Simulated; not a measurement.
TaP in space group I4_1md (No. 109; Ta on 4a, P on 4a) under volume change, LDA (plane waves, PAW), shape and atoms relaxed at each volume.

| V (Å³/atom) | E − E(relaxed) (meV/atom) | P (GPa) |
|---|---|---|
| 13.803 | 101.4 | 25.77 |
| 14.258 | 42.7 | 15.85 |
| 14.713 | 10.1 | 7.32 |
| 15.168 | 0.0 | 0.00 |
| 15.623 | 9.1 | -6.26 |
| 16.078 | 34.7 | -11.63 |
| 16.533 | 74.4 | -16.22 |

What does a third-order Birch–Murnaghan fit give for V₀, B₀ and B′?

V₀ = 15.17 Å³/atom, B₀ = 225 GPa, B′ = 4.1.

The workflow started from a Materials Project entry (that database holds measured and hypothetical structures alike); the Crystallography Open Database copy checked does not list it. COD files the formula under space group No. 141, so this cell is another polymorph or a model. Whether it is the stable phase at ambient conditions was not checked. The LDA relaxation kept the symmetry of its start; of distortions, only those at the zone centre were tested. The run is not spin-polarised. Scalar-relativistic: spin–orbit coupling is off unless named, which matters more the heavier the elements.

Potentials: the later of the program's two PAW sets.
